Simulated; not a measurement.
FeBiO3: computed property card

FeBiO3:
```
FeBiO3
1.0
    2.81022     1.62248     4.67834
   -2.81022     1.62248     4.67834
    0.00000    -3.24497     4.67834
Fe Bi O
2 2 6
Direct
  0.77725   0.77725   0.77725
  0.27725   0.27725   0.27725
  0.49999   0.49999   0.49999
  0.99999   0.99999   0.99999
  0.56456   0.11312   0.96815
  0.11312   0.96815   0.56456
  0.96815   0.56456   0.11312
  0.46814   0.61312   0.06456
  0.06456   0.46814   0.61312
  0.61312   0.06456   0.46814
```
The run is spin-polarised; directions of the spins, atom by atom: ↑ ↓ 0 0 0 0 0 0 0 0.

Space group R3c (No. 161); conventional cell a = 5.6204 Å, b = 5.6204 Å, c = 14.0350 Å, α = 90.00°, β = 90.00°, γ = 120.00°.

Method: the unnamed program at the PBE level (PAW). Geometry: relaxed at this level of theory. Other levels are named where they apply.

**Cell and energy**

```
Property                                                       Value
-----------------------------------------------------  -------------
Volume per atom                                             12.80 Å³
Density                                                   8.12 g/cm³
Formation energy from the elements (no fitted shifts)  -1.20 eV/atom
```

**Electronic structure**

```
Quantity                                                  Result
-----------------------  ---------------------------------------
Band gap                   1.07 eV (smallest direct gap 1.07 eV)
Valence-band maximum     on the Γ–T line, 81 % of the way from Γ
Conduction-band minimum                                     at T
Electron effective mass       7.5, 7.5, 14 mₑ (principal values)
Hole effective mass          1.8, 4.9, 4.9 mₑ (principal values)
```

**Magnetism**

```
Quantity                    Value
--------------  -----------------
Magnetic order  antiferromagnetic
Net moment       0.00 μB per atom
```

**Mechanics**

```
Quantity                              Result
----------------------------------  --------
Bulk modulus (Birch–Murnaghan fit)  85.3 GPa
Pressure derivative B′                   7.4
```

The PBE relaxation kept the symmetry of its start, as lowered by the spin order. Spin order of the final state: antiferromagnetic, chosen from 4 collinear starts compared on coarse meshes (ties went to the first, and starts can fall back to one state), not a proven ground state. Textbook magnetic order: antiferromagnetic. No Hubbard U is applied. Point labels and valley counts follow the cell and symmetry of the run, lower than the named group. The references are the lowest solids computed at this level, not always the standard phases (solids in place of the gases). Spin–orbit coupling is left out wherever it is not named.

Potentials: the earlier of the program's two PAW sets.
